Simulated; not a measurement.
Fe3C:
```
Fe3C
1.0
    4.66514     0.00000     0.00000
   -2.33257     4.04013     0.00000
    0.00000     0.00000     4.31674
Fe C
6 2
Direct
  0.00000   0.68358   0.50000
  0.31642   0.00000   0.00000
  0.31642   0.31642   0.50000
  0.00000   0.31642   0.00000
  0.68358   0.00000   0.50000
  0.68358   0.68358   0.00000
  0.66667   0.33333   0.75000
  0.33333   0.66667   0.25000
```
The run started spin-polarised and ended ferromagnetic.

Relaxed with r²SCAN. Special points in fractions of this cell's reciprocal vectors: Γ (0.000, 0.000, 0.000); M (0.500, 0.000, 0.000); K (0.333, 0.333, 0.000); A (0.000, 0.000, 0.500); L (0.500, 0.000, 0.500); H (0.333, 0.333, 0.500).

List the band energies nearest the Fermi level at these points for plane-wave PAW r²SCAN.

In eV from the Fermi level; about four levels below and three above (degenerate sets whole), none deeper than 8.9 eV; points with the same levels are listed once.

| k | below | above |
|---|---|---|
| Γ ↑ | -1.67 -1.67 -0.47 -0.47 | 0.88 1.10 1.51 1.51 |
| M ↑ | -1.58 -0.76 -0.35 -0.04 | 0.79 1.35 1.74 |
| K ↑ | -1.75 -1.75 -1.75 -1.52 | 0.45 0.45 0.47 |
| A ↑ | -1.92 -1.92 -0.52 -0.52 | 1.41 1.41 1.64 1.64 |
| L ↑ | -1.44 -1.44 -1.16 -1.16 | 1.82 1.82 3.94 3.94 |
| H ↑ | -1.49 -1.49 -1.18 -1.18 | 2.49 2.49 4.03 4.03 |
| Γ ↓ | -0.37 -0.37 -0.29 -0.29 -0.22 | 0.41 0.41 0.88 0.88 |
| M ↓ | -1.05 -0.43 -0.32 -0.21 | 0.66 0.73 0.77 |
| K ↓ | -1.09 -0.50 -0.20 -0.20 | 0.96 1.11 1.11 |
| A ↓ | -0.80 -0.80 -0.32 -0.32 | 0.78 0.78 1.18 1.18 |
| L ↓ | -0.95 -0.95 -0.16 -0.16 | 0.20 0.20 0.37 0.37 |
| H ↓ | -1.37 -1.37 -0.04 -0.04 | 0.16 0.16 0.65 0.65 |

Space group P6_322. The first step of the workflow began from a Materials Project structure, measured or hypothetical; the Crystallography Open Database copy checked does not list it. COD files the formula under space group No. 62, so this cell is another polymorph or a model. Its standing as an ambient phase is unchecked. Symmetry was held in the r²SCAN relaxation; its stability against distortions is not shown here. Spin order of the final state: ferromagnetic, chosen from 5 collinear starts compared on coarse meshes (ties went to the first, and starts can fall back to one state), not a proven ground state. Other orbital occupations within this spin state were not tried. For itinerant 3d metals, meta-GGAs of the SCAN family and hybrids are commonly reported to give too large moments. Point labels follow the hexagonal cell of the run.

Potentials: the later of the program's two PAW sets.
